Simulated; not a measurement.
Ga$_{2}$S$_{3}$:
Space group Cc (No. 9); a = 11.1219 Å, b = 6.3926 Å, c = 7.0039 Å, α = 90.00°, β = 121.02°, γ = 90.00°

| atom | site | symmetry | x | y | z |
|---|---|---|---|---|---|
| Ga | 4a | 1 | 0.2973 | 0.5669 | 0.3806 |
| Ga | 4a | 1 | 0.4564 | 0.0968 | 0.3716 |
| S | 4a | 1 | 0.1593 | 0.4037 | 0.4949 |
| S | 4a | 1 | 0.3225 | 0.0836 | 0.9869 |
| S | 4a | 1 | 0.0034 | 0.0865 | 0.0169 |
(The calculation used a cell of 10 atoms; values per cell refer to that cell.)

Relaxed with PBEsol.

Q: Give the optical modes at the zone centre with their infrared activity from DFPT, the unnamed program at the PBEsol level (PAW).

A: Transverse frequencies, without the LO–TO term; a row sums one degenerate level.

| ω (cm⁻¹) | degeneracy | IR ((D/Å)²/amu) | activity |
|---|---|---|---|
| 68 | 1 | 0.57 | IR |
| 78 | 1 | 0.02 | IR |
| 81 | 1 | 1.75 | IR |
| 94 | 1 | 0.32 | IR |
| 108 | 1 | 0.09 | IR |
| 110 | 1 | 0.35 | IR |
| 135 | 1 | 0.07 | IR |
| 140 | 1 | 0.81 | IR |
| 140 | 1 | 0.19 | IR |
| 151 | 1 | 0.79 | IR |
| 167 | 1 | 0.37 | IR |
| 226 | 1 | 0.97 | IR |
| 262 | 1 | 0.00 | IR-inactive |
| 276 | 1 | 4.25 | IR |
| 283 | 1 | 1.14 | IR |
| 299 | 1 | 18.23 | IR |
| 314 | 1 | 10.65 | IR |
| 319 | 1 | 6.10 | IR |
| 322 | 1 | 3.78 | IR |
| 324 | 1 | 1.22 | IR |
| 337 | 1 | 0.19 | IR |
| 338 | 1 | 0.46 | IR |
| 338 | 1 | 7.31 | IR |
| 378 | 1 | 0.22 | IR |
| 378 | 1 | 2.26 | IR |
| 393 | 1 | 8.94 | IR |
| 393 | 1 | 2.86 | IR |

Q: How high does the top mode go among those that the LO–TO term moves?

A: 406 cm⁻¹ for q along x, 418 cm⁻¹ for q along y, 386 cm⁻¹ for q along z.

The first step of the workflow began from a Materials Project structure, measured or hypothetical; the Crystallography Open Database files this formula in space group No. 9, but the cells were not matched. Its standing as an ambient phase is unchecked. Symmetry was held in the PBEsol relaxation; its stability against distortions is not shown here.

Potentials: the later of the program's two PAW sets.
